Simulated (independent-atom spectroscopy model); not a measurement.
# X-ray reflectivity of ZnSe / MgO

Calculated: specular X-ray reflectivity by Parratt recursion with Névot-Croce roughness and Henke factors; no beam divergence or background; θ is the grazing angle of incidence, not 2θ. Photon energy 8047.8 eV; layers from the top.

```
layer  density (g/cm³)  thickness (nm)  roughness of its top (nm)
 ZnSe             4.48            2.02                       0.35
  MgO             3.58       substrate                       0.16
```

| θ (°) | log₁₀ R |
| --- | --- |
| 0.1 | -0.01 |
| 0.15 | -0.01 |
| 0.2 | -0.02 |
| 0.25 | -0.03 |
| 0.3 | -0.75 |
| 0.35 | -1.26 |
| 0.4 | -1.60 |
| 0.45 | -1.87 |
| 0.5 | -2.09 |
| 0.55 | -2.28 |
| 0.6 | -2.45 |
| 0.65 | -2.60 |
| 0.7 | -2.74 |
| 0.75 | -2.87 |
| 0.8 | -2.99 |
| 0.85 | -3.10 |
| 0.9 | -3.21 |
| 0.95 | -3.31 |
| 1 | -3.41 |
| 1.05 | -3.50 |
| 1.1 | -3.60 |
| 1.15 | -3.68 |
| 1.2 | -3.77 |
| 1.25 | -3.86 |
| 1.3 | -3.94 |
| 1.35 | -4.02 |
| 1.4 | -4.11 |
| 1.45 | -4.19 |
| 1.5 | -4.27 |
| 1.55 | -4.35 |
| 1.6 | -4.43 |
| 1.65 | -4.51 |
| 1.7 | -4.59 |
| 1.75 | -4.67 |
| 1.8 | -4.75 |
| 1.85 | -4.83 |
| 1.9 | -4.91 |
| 1.95 | -4.99 |
| 2 | -5.07 |
| 2.05 | -5.14 |
| 2.1 | -5.22 |
| 2.15 | -5.29 |
| 2.2 | -5.36 |
| 2.25 | -5.43 |
| 2.3 | -5.50 |
| 2.35 | -5.56 |
| 2.4 | -5.62 |
| 2.45 | -5.68 |
| 2.5 | -5.74 |
| 2.55 | -5.79 |
| 2.6 | -5.84 |
| 2.65 | -5.89 |
| 2.7 | -5.94 |
| 2.75 | -5.98 |
| 2.8 | -6.02 |
| 2.85 | -6.07 |
| 2.9 | -6.11 |
| 2.95 | -6.15 |
| 3 | -6.20 |
| 3.05 | -6.24 |

The reflectivity stays below one half from 0.3° on. Away from its ends the grid shows no minima deeper than 0.02 in log₁₀ R, and log₁₀ R is -6.2 at 3.05°.
